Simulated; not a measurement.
### Question
Li (9R (Sm type), space group No. 166) is relaxed with DFT-PBEsol with PAW potentials. What lattice parameters of the conventional cell result?

### Answer
a = 3.056 Å, c = 22.499 Å.

### Question
Give the free coordinates with the occupied sites.

### Answer
In one choice of origin and axes:

```tsv
atom	site	symmetry	x	y	z
Li	6c	3m	0.0000	0.0000	0.2222
Li	3a	-3m	0.0000	0.0000	0.0000
```

Space group R-3m (9R (Sm type)). The workflow started from a Materials Project entry (that database holds measured and hypothetical structures alike); the Crystallography Open Database files this formula in space group No. 166, but the cells were not matched. It is not the phase usual at ambient conditions (space group No. 229). The PBEsol relaxation kept the symmetry of its start; its stability against distortions is not shown here. Axis ratios of metals converge slowly with the k-mesh, so a and c are less sure than the volume.

Potentials: the earlier of the program's two PAW sets. The files were generated under PBE; for other functionals the program regenerates the frozen cores, and for LDA and PBEsol the local potential too.
